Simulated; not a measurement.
Li₄In and its competing phases

The calculation used DFT PBE, scalar-relativistic, plane waves, PAW. All cells share a 420 eV cutoff and Γ-centred k meshes spaced at most about 0.3 Å⁻¹ (about 0.25 or finer for metals, 2π included). No spin polarisation.

Energies over the elements count from the elements' standard structures at the same level, with no fitted energy shifts.

Temperature and zero-point effects are left out.

The competitors are the elements and 7 reference phases of this chemical system (from databases or known types: Li13In3, Li2In, Li3In, Li3In2, Li5In4, LiIn, LiIn3), relaxed at the same level; other known phases may be missing.

The candidate was reached from: MnGa4 type (Im-3m).

```yaml
crystal:
  lattice:
    - [-3.21051, 3.21051, 3.21051]
    - [3.21051, -3.21051, 3.21051]
    - [3.21051, 3.21051, -3.21051]
  atoms:
    - { symbol: Li, position: [0.00000, 0.00000, 0.50000] }
    - { symbol: Li, position: [0.00000, 0.50000, 0.00000] }
    - { symbol: Li, position: [0.50000, 0.00000, 0.00000] }
    - { symbol: Li, position: [0.50000, 0.50000, 0.50000] }
    - { symbol: In, position: [0.00000, 0.00000, 0.00000] }
```

The lowest competing mixture at this composition:

| phase | space group | source | share of atoms | ΔE_f (eV/atom) |
| --- | --- | --- | --- | --- |
| Li13In3 | Fd-3m (No. 227) | Materials Project | 0.9143 | -0.218 |
| Li2In | Cmcm (No. 63) | Materials Project | 0.0857 | -0.301 |

**Question.** What are the hull's energy here, the candidate's formation energy and its margin?

**Answer.** The hull lies at -0.225 eV/atom, the weighted sum of the last column. The candidate has 0.060 eV/atom, which is 0.29 eV/atom above it. The candidate matches no cell in the subsets of the Crystallography Open Database and the Materials Project at hand. A phase this far over the hull is unlikely to be made. Shaken at random and relaxed again it fell by 280 meV/atom, so it probably isn't a firm minimum.
